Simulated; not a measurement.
## Formation energy of RaIn2 in the AlB2-type structure

Computed with an electronic-structure code (plane waves, PAW, 600 eV cutoff): PBEsol, scalar-relativistic, no spin polarisation, Γ-centred 8×8×6 mesh, 0.05 eV Gaussian smearing. The datasets are the program's generated set soft_2.

The structure was built from a prototype; whether the compound forms in it isn't claimed.

The structure is hexagonal, space group P6/mmm (No. 191). The conventional cell has a = 4.889 Å, b = 4.889 Å, c = 5.331 Å, α = 90.00°, β = 90.00°, γ = 120.00°. Around Ra (site symmetry 6/mmm) lie 12 In at 3.88 Å. Around In (site symmetry -6m2) lie 3 In at 2.82 Å. (Shells end 15 % past the nearest neighbour.)

The elements were computed in their standard states with the same datasets, cutoff and functional (metals past bismuth relaxed, though not below 94.5 % of their measured volumes, the rest of the way estimated from pressure and bulk modulus). Absolute energies hang on the potentials; compare differences alone.

Energy of the relaxed cell (3 atoms, smearing extrapolated to zero): -26237.282 eV. Elements, in eV/atom: Ra -15185.392, In -5525.409.

Task: What is the formation energy?

Result: [-26237.282 − (1 × -15185.392 + 2 × -5525.409)] / 3 = -0.36 eV/atom, or -34 kJ per mole of atoms.

The value is for 0 K, without zero-point energy. A negative value shows stability against the elements alone, not against other compounds or structures.

These numbers lack spin–orbit coupling.

Wall-clock times with 3 atoms in the input, where recorded: PBEsol fixed-volume relaxation (4 runs), 8.1 to 10 s each; PBEsol single point, 9.7 s. They ran on 4 threads (processor not recorded). Each time covers all that its run computed. The program was a development build.
